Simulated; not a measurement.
Al2O3:
```xyz
5
Lattice="1.4941 0.8626 5.7178 -1.4941 0.8626 5.7178 0.0000 -1.7252 5.7178" Properties=species:S:1:pos:R:3 pbc="T T T"
Al     0.0000     0.0000     3.3103
Al     0.0000     0.0000    11.8932
O      0.0000     0.0000     0.4827
O      0.0000     0.0000     9.9851
O      0.0000     0.0000    13.8330
```

Cartesian axes are those of the cell as given.

**Question.** Give the high-frequency dielectric tensor and the Born effective charge tensors of the independent atoms from DFPT, LDA (plane waves, PAW).

**Answer.** 
ε∞:
```
3.30  0.00  0.00
0.00  3.30  0.00
0.00  0.00  3.16
```
Z* of atom 1 (Al), rows: field, columns: displacement, in e:
```
3.12  0.00  0.00
0.00  3.12  0.00
0.00  0.00  2.61
```
Z* of atom 2 (Al), rows: field, columns: displacement, in e:
```
2.66  0.00  0.00
0.00  2.66  0.00
0.00  0.00  3.21
```
Z* of atom 3 (O), rows: field, columns: displacement, in e:
```
-1.99   0.00   0.00
 0.00  -1.99   0.00
 0.00   0.00  -1.66
```
Z* of atom 4 (O), rows: field, columns: displacement, in e:
```
-1.90   0.00   0.00
 0.00  -1.90   0.00
 0.00   0.00  -2.08
```
Z* of atom 5 (O), rows: field, columns: displacement, in e:
```
-1.89   0.00   0.00
 0.00  -1.89   0.00
 0.00   0.00  -2.08
```

Space group R3m. The workflow started from a Materials Project entry (that database holds measured and hypothetical structures alike); the Crystallography Open Database copy checked does not list it. It is not the phase usual at ambient conditions (space group No. 167). Symmetry was held in the LDA relaxation; of distortions, only those at the zone centre were tested.

Potentials: the later of the program's two PAW sets.
